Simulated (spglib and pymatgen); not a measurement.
```
Ga2HgTe4
1.0
   -3.10161     3.10161     5.95895
    3.10161    -3.10161     5.95895
    3.10161     3.10161    -5.95895
Ga Hg Te
2 1 4
Cartesian
  0.00000   0.00000   5.95895
  3.10161   0.00000   2.97948
  0.00000   0.00000   0.00000
 -1.39740   1.52444   4.31655
  1.52444   1.39740   7.60136
  4.49901   1.57717  -1.64241
  1.57717   1.70421   1.64241
```

Question: Give the reciprocal lattice vectors (with 2π) and the volume of the Brillouin zone.

Answer: rows in 1/Å:
```
0.0000  1.0129  0.5272
1.0129  0.0000  0.5272
1.0129  1.0129  0.0000
```

Zone volume 1.082 Å⁻³.

Question: Reduce the Γ-centred 8×8×8 Monkhorst–Pack mesh by symmetry and time reversal: how many points are left?

Answer: 78 of 512.

Structure: Materials Project mp-16337, relaxed with DFT. Worked out with spglib and pymatgen to 0.01 Å.
